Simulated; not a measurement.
**FeRu: rattling a relaxed structure**

It was relaxed at this level from a Materials Project cell.

Theory: DFT PBE, scalar-relativistic, plane waves, PAW. Settings: cutoff 420 eV, Γ-centred mesh 24×24×14 on the computed 2-atom cell, Gaussian smearing of 0.10 eV; collinear spin from starting moments 0.7 -0.1 μB.

The cell below (2 atoms, space group P-6m2 (No. 187)) is relaxed within its symmetry.

```cif
data_structure
_symmetry_space_group_name_H-M 'P 1'
_symmetry_Int_Tables_number 1
_cell_length_a 2.6311
_cell_length_b 2.6311
_cell_length_c 4.0625
_cell_angle_alpha 90.000
_cell_angle_beta 90.000
_cell_angle_gamma 120.000
_cell_volume 24.36
loop_
_atom_site_label
_atom_site_type_symbol
_atom_site_fract_x
_atom_site_fract_y
_atom_site_fract_z
_atom_site_occupancy
Fe1 Fe 0.00000 0.00000 0.50000 1
Ru1 Ru 0.66667 0.33333 0.00000 1
```

For the test a repeat of it with 4 atoms (edges 2.63, 2.63, 8.12 Å) was strained at random (σ = 1.5 % a component), the atoms were moved at random (σ = 0.15 Å), and all was relaxed again on a coarse 12×12×4 mesh (in the run’s order of axes) with 0.20 eV smearing, with no symmetry imposed.

**Question.** Is the structure stable against such a distortion?

**Answer.** It returns, within 1 meV/atom of the unmoved cell on that mesh and with the same symmetry when read at 0.1 Å. No instability shows in this cell; modes of other wave vectors, which need another repeat, aren't tested.

Wall-clock times, where recorded: PBE single point (4 atoms), 8.4 s; PBE cell relaxation (2 runs, 2 to 4 atoms), 5 min each. They ran on one thread of Arm Neoverse V2. Launch command: `dft run input.yaml --threads 1 --pin off --max-ram 2560MiB --backend cpu --events-out ev --progress --plain --runs-dir out`. The times give a sense of scale, and aren't a controlled comparison. The hosts were shared with other jobs. The program was a development build.
